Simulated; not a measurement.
MgSnN₂ in space group Pna2_1 (No. 33; Mg on 4a, Sn on 4a, N on 4a, N on 4a), DFT-PBEsol with PAW potentials. The conduction-band minimum lies at Γ, with 1 equivalent valley. Second derivatives d²E/dk² of the lowest band at one valley (eV·Å²), along Cartesian directions:

| direction | d²E/dk² |
|---|---|
| [100] | 50.82 |
| [010] | 48.52 |
| [001] | 56.29 |
| [110] | 49.67 |
| [101] | 53.57 |
| [011] | 52.41 |

Find the principal effective masses, the density-of-states mass and the conductivity mass.

Off-diagonal terms follow from H_xy = H[110] − (H_xx + H_yy)/2, and m*/mₑ = 7.620 eV·Å² over each eigenvalue: 0.14, 0.15, 0.16. One valley's DOS mass (m₁m₂m₃)^(1/3) = 0.15, conductivity mass 3/(Σ 1/mᵢ) = 0.15 mₑ.

What effective density of states Nc follows at 300 K for parabolic valleys?

Nc = 2.509e19 × 1 × (0.15)^(3/2) ≈ 1.5e18 cm⁻³.

Symmetry was held in the PBEsol relaxation. Spin–orbit coupling is left out wherever it is not named.

Potentials: the later of the program's two PAW sets.

Edges and masses are those of Kohn–Sham bands, whose gap is no quasiparticle gap.
